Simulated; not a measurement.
Free-standing sheets of HfGe2N4, MA2Z4 (octahedral core, outer Z over the far inner Z)-type layer and C4H, diamond (111) sheet of 4 bilayers layer are relaxed with DFT-PBE with PAW potentials. Aligned at the vacuum level, what band offsets and what type of junction result?

HfGe2N4: VBM -6.34, CBM -5.16 eV; C4H: VBM -3.69, CBM -0.89 eV. Valence offset 2.65 eV (C4H higher), conduction offset 4.27 eV (HfGe2N4 lower): type III (broken gap).

Mismatch of the primitive lattice constants: 3.165 against 2.528 Å, 25.2 %.

Natural alignment of Kohn–Sham levels: no interface dipole, strain or quasiparticle shift.

All cells were relaxed under the symmetry of their starts (and spin orders); stability against distortions was not tested throughout. Rows with no word on spin ran without spin polarisation. Scalar-relativistic: spin–orbit coupling is off unless named, which matters more the heavier the elements. Constructed layers (a layer type filled with these elements): HfGe2N4, MA2Z4 (octahedral core, outer Z over the far inner Z)-type layer; C4H, diamond (111) sheet of 4 bilayers layer.

Potentials: the later of the program's two PAW sets.
